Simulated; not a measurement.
Starting cell, hypothetical Be (diamond):

```
CELL_PARAMETERS angstrom
      0.00000     4.87408     4.87408
      2.43704     2.43704     4.87408
      2.43704     2.43704     0.00000
ATOMIC_POSITIONS crystal
  Be 0.00000 0.75000 0.75000
  Be 0.50000 0.75000 0.75000
  Be 0.00000 0.50000 0.50000
  Be 0.50000 0.50000 0.50000
```

A phonon eigenvector at X = (0.5, 0.5, 0.0) is frozen into this cell: atom i moves by Q times the vector below, so Q is the largest atomic displacement, in Å. The cell is held. It is one choice among 2 degenerate patterns. (q is in reciprocal vectors of the primitive cell; the cell shown is doubled to hold the pattern.)

```csv
atom,x,y,z
Be1,-0.925,0.380,0.000
Be2,0.925,-0.380,0.000
Be3,0.380,-0.925,0.000
Be4,-0.380,0.925,0.000
```

These are PBEsol (plane waves to 420 eV, PAW, scalar-relativistic) values and carry that method's errors. k mesh 16×16×16 (Γ-centred), Fermi-Dirac smearing 0.05 eV. Energies are smeared free energies. With partly filled bands, energies and forces of such displacements shift with the k mesh and the smearing. Be was placed on the diamond prototype; in this space group it isn't among the measured cells at hand, so it is a hypothetical phase, unless it forms under other conditions; the measured ambient cells at hand have space group No. 194. Be was relaxed with its symmetry unable to fall. The zero of ΔE is the undisplaced structure. The last digit holds for this mesh only.

```
Q (Å)   ΔE (meV/cell)
------  -------------
-0.660        -2272.8
-0.550        -1939.2
-0.440        -1502.5
-0.330        -1000.2
-0.220       withheld
-0.110         -141.2
0.000             0.0
0.110          -141.2
0.220        withheld
0.330         -1000.2
0.440         -1502.5
0.550         -1939.2
0.660         -2272.8
```

Q: Fit an even polynomial form (powers 2, 4, 6) to the given rows and predict ΔE at Q = 0.220.

A: Least squares on the 11 given rows: ΔE = (-11250)·Q² + (21030)·Q⁴ + (-16500)·Q⁶, in meV/cell with Q in Å; root-mean-square residual 5.05 meV/cell. At 0.220 the fit gives -497.1 meV/cell; the calculation gives -510.7 meV/cell, so the interpolation is off by 13.6 (+2.7 %). The quadratic term alone would give -544.5 meV/cell: it is negative, as the undisplaced cell is unstable along this move.

(A displaced cell: forces are minus the slopes of the energy, force constants its curvatures, and phonons follow from these.)
